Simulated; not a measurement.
**Bi₂Te₂Pb₅S₆: do the settings matter for the field gradients?**

Cell: an entry of the Crystallography Open Database (COD; perhaps a calculated or model structure).

```cif
data_Bi2Te2Pb5S6
_symmetry_space_group_name_H-M 'P-3m1'
_symmetry_Int_Tables_number 164
_cell_length_a 4.2428
_cell_length_b 4.2428
_cell_length_c 27.3112
_cell_angle_alpha 90.000
_cell_angle_beta 90.000
_cell_angle_gamma 120.000
loop_
_atom_site_label
_atom_site_type_symbol
_atom_site_symmetry_multiplicity
_atom_site_Wyckoff_symbol
_atom_site_fract_x
_atom_site_fract_y
_atom_site_fract_z
Bi Bi 2 c 0.0000 0.0000 0.1216
Te Te 2 d 0.3333 0.6667 0.9441
Pb5 Pb 2 d 0.3333 0.6667 0.7514
Pb7 Pb 2 d 0.3333 0.6667 0.3741
Pb9 Pb 1 b 0.0000 0.0000 0.5000
S10 S 2 d 0.3333 0.6667 0.1861
S12 S 2 c 0.0000 0.0000 0.3115
S14 S 2 d 0.3333 0.6667 0.5629
```

One atom of each set is listed.

Reference run. Level of theory: DFT, PBE, plane waves and PAW, scalar-relativistic, 420 eV cutoff, Γ-centred 8×8×1 k-points, Fermi–Dirac smearing 0.02 eV.

(1) The input is changed as follows: `scf.mixing.algorithm`: not typed → msr1; `scf.mixing.beta`: not typed → 0.2; `scf.mixing.ndim`: not typed → 2; `total_charge`: not typed → 1. What happens to V_zz (10²¹ V/m²) and η?

Results:

(1) 

| site | V_zz reference | η reference | V_zz changed | η changed |
| --- | --- | --- | --- | --- |
| Bi | -0.54 | 0.00 | 3.01 | 0.00 |
| Te | 1.21 | 0.00 | 8.67 | 0.00 |
| Pb5 | 0.33 | 0.00 | 0.85 | 0.00 |
| Pb7 | 0.22 | 0.00 | 0.47 | 0.00 |
| Pb9 | 0.18 | 0.00 | 0.19 | 0.00 |
| S10 | 0.36 | 0.00 | 0.25 | 0.00 |
| S12 | -0.20 | 0.00 | -0.32 | 0.00 |
| S14 | -0.11 | 0.00 | -0.54 | 0.00 |

The largest change of V_zz is on Te, from 1.21 to 8.67. V_zz changes sign on Bi (same axis). The changed cell holds a charge of +1 on a uniform background, so it isn't the neutral crystal. It has an odd number of electrons and no spin polarisation, so the extra carrier is shared by both spins and spread out, where a real one carries spin and can localise. The gap no longer holds the Fermi energy in the changed run, so its gradients also hang on the k-mesh and the smearing. SCF iterations: 7 and 30.

On the reference run: The values hang on the deposited positions: relaxing the atoms moves V_zz on Te from 1.21 to 1.63, on S14 from -0.11 to -0.17. Spin–orbit coupling is left out, which by the program's warning shifts gradients at and beside heavy atoms such as Bi and Pb by some per cent, and by up to a factor of two. With a gap of 0.8 eV on this mesh, small gradients can still move by 0.1 × 10²¹ V/m² or more as the k-mesh gets denser.

Run times: 3 timed runs behind this (inputs of 15 atoms) needed 94 s to 2.9 min of wall time each, on one thread of Arm Neoverse N1. Launch command: `dft run input.yaml --threads 1 --pin off --max-ram 3072MiB --backend cpu --events-out ev --progress --plain --runs-dir out`. The hosts were shared, so the times are rough. The program was a development build.
